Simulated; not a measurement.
## Si₂W: stiffness from a series of strains

```
CELL_PARAMETERS angstrom
-1.60600 1.60600 3.94000
1.60600 -1.60600 3.94000
1.60600 1.60600 -3.94000
ATOMIC_POSITIONS crystal
Si 0.33300 0.33300 0.00000
Si 0.66700 0.66700 0.00000
W 0.00000 0.00000 0.00000
```

Atom numbers follow the list: Si1, Si2, W3.

Conventional cell: a = 3.212 Å, b = 3.212 Å, c = 7.880 Å, α = 90.00°, β = 90.00°, γ = 90.00°. Si (atom 1) has 5 Si at 2.62 to 2.63 Å and 5 W at 2.62 Å as nearest neighbours. Around W (atom 3) lie 10 Si at 2.62 Å.

The geometry is COD entry 1010283, unchecked; take it as a test cell. It differs from other determinations.

No spin–orbit coupling, which matters for the heavy atoms here.

Theory: DFT, LDA, all-electron LAPW, scalar-relativistic.

The runs use a Γ-centred 11×11×14 k mesh, Fermi–Dirac smearing of 0.05 eV, basis error target 1 meV/atom, no spin polarisation; this mesh doesn't keep the crystal's whole symmetry, which leaves small spurious terms.

The strain is applied along the Cartesian axes of the cell as listed (the other components stay zero). Fractional coordinates are held (clamped ions).

σ is the change of stress from the unstrained cell, whose pressure is -7.28 GPa (positive in compression); in σ tension is positive, so slopes are stress–strain coefficients at that pressure. In a metal the k mesh adds noise.

Only quantities that a quadratic follows smoothly over the whole series are listed; rougher ones are left out.

| εxx = εyy | σzz (GPa) | σxx (GPa) |
| --- | --- | --- |
| -0.0300 | -6.28 | -18.13 |
| -0.0200 | -3.89 | -11.49 |
| -0.0100 | -1.81 | -5.46 |
| 0.0000 | 0.00 | 0.00 |
| 0.0100 | 1.56 | 4.92 |
| 0.0300 | 4.08 | 13.29 |

(1) Fit the series and read off the stiffness at zero strain.

(2) One run, at εxx = εyy = 0.0200, is withheld. Predict its row.

## Answers

(1) Least-squares fits y = p0 + p1 x + p2 x² to the rows give σzz (GPa): p1 = 172, p2 = -1200; σxx (GPa): p1 = 523, p2 = -2700. So C13 + C23 = 172 GPa and C11 + C12 = 523 GPa, for these axes.

(2) The fits give 2.96, 9.39; the run gave 2.91, 9.33.

Timing: 7 timed runs behind this (inputs of 3 atoms) needed 80 s to 2.6 min of wall time each (median 2.4 min), on one thread of Arm Neoverse V2 or Intel Xeon 6975P-C (Granite Rapids). Launch command: `dft run input.yaml --threads 1 --pin off --max-ram 6144MiB --backend cpu --events-out ev --progress --plain --runs-dir out`. The hosts were shared with other jobs. The program was a development build.
